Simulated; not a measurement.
**CdSe with Au replacing Cd: do the settings matter for the field gradients?**

Cell: a supercell of CdSe (wurtzite type, P6_3mc) built from an entry of the Crystallography Open Database (COD) (the entry's cell lengths or inner coordinates differ somewhat from later room-temperature determinations), with all atoms left at the host's positions.

```
CELL_PARAMETERS angstrom
8.60000 0.00000 0.00000
-4.30000 7.44782 0.00000
0.00000 0.00000 14.04000
ATOMIC_POSITIONS crystal
Au 0.16667 0.33333 0.00000
Cd 0.16667 0.33333 0.50000
Cd 0.16667 0.83333 0.00000
Cd 0.16667 0.83333 0.50000
Cd 0.66667 0.33333 0.00000
Cd 0.66667 0.33333 0.50000
Cd 0.66667 0.83333 0.00000
Cd 0.66667 0.83333 0.50000
Cd 0.33333 0.16667 0.25000
Cd 0.33333 0.16667 0.75000
Cd 0.33333 0.66667 0.25000
Cd 0.33333 0.66667 0.75000
Cd 0.83333 0.16667 0.25000
Cd 0.83333 0.16667 0.75000
Cd 0.83333 0.66667 0.25000
Cd 0.83333 0.66667 0.75000
Se 0.16667 0.33333 0.19250
Se 0.16667 0.33333 0.69250
Se 0.16667 0.83333 0.19250
Se 0.16667 0.83333 0.69250
Se 0.66667 0.33333 0.19250
Se 0.66667 0.33333 0.69250
Se 0.66667 0.83333 0.19250
Se 0.66667 0.83333 0.69250
Se 0.33333 0.16667 0.44250
Se 0.33333 0.16667 0.94250
Se 0.33333 0.66667 0.44250
Se 0.33333 0.66667 0.94250
Se 0.83333 0.16667 0.44250
Se 0.83333 0.16667 0.94250
Se 0.83333 0.66667 0.44250
Se 0.83333 0.66667 0.94250
```

Sites (sets of like atoms) are named by element and the number of their first atom in this list.

Reference run. Method: Kohn–Sham DFT, PBE, plane waves and PAW, scalar-relativistic, 420 eV cutoff, Γ-centred 3×3×2 k-points, Fermi–Dirac smearing 0.01 eV, cell charge +1.

**Question.** The input is changed as follows: `kpoints.mp_grid.grid`: [3, 3, 2] → [1, 1, 1]. What happens to V_zz (10²¹ V/m²) and η?

**Answer.** 

| site | atom | V_zz reference | η reference | V_zz changed | η changed |
| --- | --- | --- | --- | --- | --- |
| Au | 1 | -4.76 | 0.00 | -9.11 | 0.00 |
| Cd3 | 3 | -1.71 | 0.90 | 3.68 | 0.83 |
| Cd9 | 9 | 2.66 | 0.22 | 5.12 | 0.02 |
| Cd10 | 10 | 3.61 | 0.01 | 6.09 | 0.01 |
| Se17 | 17 | 3.92 | 0.00 | 5.80 | 0.00 |
| Se18 | 18 | -2.17 | 0.00 | 6.76 | 0.00 |
| Se19 | 19 | 1.14 | 0.56 | 7.76 | 0.21 |
| Se20 | 20 | 0.91 | 0.77 | 7.50 | 0.26 |
| Se25 | 25 | 0.86 | 0.21 | 8.51 | 0.09 |
| Se26 | 26 | 11.76 | 0.57 | 7.22 | 0.21 |
| Se31 | 31 | 0.17 | 0.00 | 9.04 | 0.00 |
| Se32 | 32 | -3.29 | 0.00 | 4.74 | 0.00 |

The largest change of V_zz along a kept axis is on Se18, from -2.17 to 6.76. Small gradients that grow severalfold: Se31 (0.17 to 9.04). In per cent, |V_zz| changes by +92 on Au, +69 to +92 on Cd, -39 to +48 on Se (all sites that start above 2, bar those whose gradient vanishes or changes sign or whose main axis turns by over 40°). Where |V_zz| stays above 0.1 and the axes keep their order, η moves most on Cd9, from 0.22 to 0.02. On Se26 V_xx and V_yy change places (or their axes turn by over 50°), so the two values of η hide a larger change. V_zz changes sign on Se32 (same axis), Se18 (same axis). On Cd3, Se19, Se20 the largest principal value lies along another axis in the second run, so the two V_zz can't be compared directly. The table leaves out 4 of the 16 sites, with |V_zz| up to 6.11; their tensors move by 2.83 at most along any direction. The statements above cover all sites. SCF iterations: 18 and 31. In the changed run the k-mesh is coarser than the standard one, so its values aren't converged ones.

On the reference run: The run isn't spin-polarised, and a state with spin may lie lower. The defect repeats with the cell of 32 atoms, so it feels its images: sites between two images don't show the values beside a lone defect, and zeros or small values of η there can come from the images' arrangement. Cd and Se carry a gradient in the pure host already, so the values there aren't the defect's effect alone. A uniform background compensates the cell's charge. The defect cell has no gap above 0.1 eV on its mesh, so the values can hang on the smearing and the k-mesh. Spin–orbit coupling is left out, which by the program's warning shifts gradients at and beside heavy atoms such as Au by some per cent, and by up to a factor of two. The neighbours have not yet relaxed around the defect (largest force 0.67 eV/Å), so a real crystal will differ.

Run times: of two timed runs behind this (inputs of 32 atoms), the shorter took 26 s of wall time and the longer 2.6 min, on 4 threads of Arm Neoverse V1. Launch command: `dft run input.yaml --threads 4 --pin off --max-ram 8192MiB --backend cpu --events-out ev --progress --plain --runs-dir out`. The machines were shared with other jobs. The program was a development build.
